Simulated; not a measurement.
A starting guess for BP:

```
CELL_PARAMETERS angstrom
      0.00000     2.29588     2.29588
      2.29588     0.00000     2.29588
      2.29588     2.29588     0.00000
ATOMIC_POSITIONS crystal
  P  0.75000 0.75000 0.75000
  B  0.00000 0.00000 0.00000
```

Problem. What pressure does r²SCAN (plane waves, PAW) find here?

Solution. -5.7 GPa.

Problem. Cell and atoms are relaxed under the start's symmetry. What changes?

Solution. The volume shrinks by 3.6 % and the energy changes by -8 meV/atom; space group F-43m. Structure at the end of this relaxation, on a 9×9×9 k-mesh:
```
CELL_PARAMETERS angstrom
      0.00000     2.26832     2.26832
      2.26832     0.00000     2.26832
      2.26832     2.26832     0.00000
ATOMIC_POSITIONS crystal
  P  0.75000 0.75000 0.75000
  B  0.00000 0.00000 0.00000
```

The cell was relaxed with r²SCAN under the symmetry of its start.

Potentials: the later of the program's two PAW sets.
